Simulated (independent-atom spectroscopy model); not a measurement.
# Y₁₀Cd₃Pd: electron backscattering and penetration

Material: Y₁₀Cd₃Pd, density 5.464 g/cm³ (from a DFT-relaxed cell). Monte Carlo simulation with 6000 electron tracks, free-atom Dirac elastic cross sections and the Joy-Luo stopping power; no straggling, secondaries or channelling.

Input settings:

```yaml
task: "sem"
elements: ["Y", "Cd", "Pd"]
counts: [10, 3, 1]
density: 5.464   # g/cm^3
beam_energy: [5, 20, 50]   # keV
tilt: 0   # deg
```

Beam tilt 0° from the normal.

```
beam (keV)  backscatter coefficient  mean exit energy / beam energy  depth holding 99 % of tracks (nm)  median deposition depth (nm)  radius holding 90 % of exits (nm)
         5                     0.36                            0.73                                200                            58                                 97
        20                     0.37                            0.72                               1700                           510                                960
        50                     0.37                            0.73                               7700                          2300                               4300
```

Run: 2.5 s of CPU time on 1 thread of Intel(R) Xeon(R) Processor @ 2.60GHz (shared host), peak memory 0.87 GiB.
